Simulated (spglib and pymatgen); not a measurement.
## BiOF: a form to analyse

```yaml
crystal:
  lattice:
    - [3.73600, 0.00000, 0.00000]
    - [0.00000, 3.73600, 0.00000]
    - [0.00000, 0.00000, 6.18163]
  atoms:
    - { symbol: Bi, position: [0.00000, 0.50000, 0.79044] }
    - { symbol: Bi, position: [0.50000, 0.00000, 0.20956] }
    - { symbol: O, position: [0.00000, 0.00000, 0.00000] }
    - { symbol: O, position: [0.50000, 0.50000, 0.00000] }
    - { symbol: F, position: [0.50000, 0.00000, 0.65019] }
    - { symbol: F, position: [0.00000, 0.50000, 0.34981] }
```

**Question.** Convert this structure to an XYZ file.

**Answer.** 
```xyz
6
Lattice="3.7360 0.0000 0.0000 0.0000 3.7360 0.0000 0.0000 0.0000 6.1816" Properties=species:S:1:pos:R:3 pbc="T T T"
Bi     0.0000     1.8680     4.8862
Bi     1.8680     0.0000     1.2954
O      0.0000     0.0000     0.0000
O      1.8680     1.8680     0.0000
F      1.8680     0.0000     4.0192
F      0.0000     1.8680     2.1624
```

Structure: Materials Project mp-23074, relaxed with DFT. (spglib and pymatgen; tolerance 0.01 Å.)
